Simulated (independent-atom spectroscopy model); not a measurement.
**X-ray reflectivity of Si₃N₄ / La₂O₃ / InP**

Model calculation of the specular X-ray reflectivity by Parratt recursion with Névot-Croce roughness and Henke factors; no beam divergence or background; θ is the grazing angle of incidence, not 2θ. Photon energy 8047.8 eV; layers from the top.

```tsv
layer	density (g/cm³)	thickness (nm)	roughness of its top (nm)
Si₃N₄	2.8	15.4	0.88
La₂O₃	6.46	9.01	0.78
InP	4.81	substrate	0.93
```

```tsv
θ (°)	log₁₀ R
0.09	-0.01
0.13	-0.01
0.17	-0.01
0.21	-0.02
0.25	-0.06
0.29	-0.33
0.33	-0.96
0.37	-0.82
0.41	-1.05
0.45	-1.67
0.49	-2.95
0.53	-2.63
0.57	-2.46
0.61	-2.51
0.65	-2.54
0.69	-2.68
0.73	-3.12
0.77	-4.05
0.81	-3.47
0.85	-3.14
0.89	-3.17
0.93	-3.45
0.97	-3.98
1.01	-4.83
1.05	-5.92
1.09	-4.84
1.13	-4.31
1.17	-4.11
1.21	-4.15
1.25	-4.43
1.29	-5.07
1.33	-5.62
1.37	-5.09
1.41	-4.94
1.45	-5.02
1.49	-5.23
1.53	-5.52
1.57	-5.99
1.61	-6.83
1.65	-6.24
1.69	-5.81
1.73	-5.70
1.77	-5.83
1.81	-6.17
1.85	-6.79
1.89	-7.40
1.93	-7.03
1.97	-6.82
2.01	-6.79
2.05	-6.86
```

The reflectivity stays below one half from 0.29° on. Away from its ends the grid shows 7 minima deeper than 0.02 in log₁₀ R, and log₁₀ R is -6.9 at 2.05°.
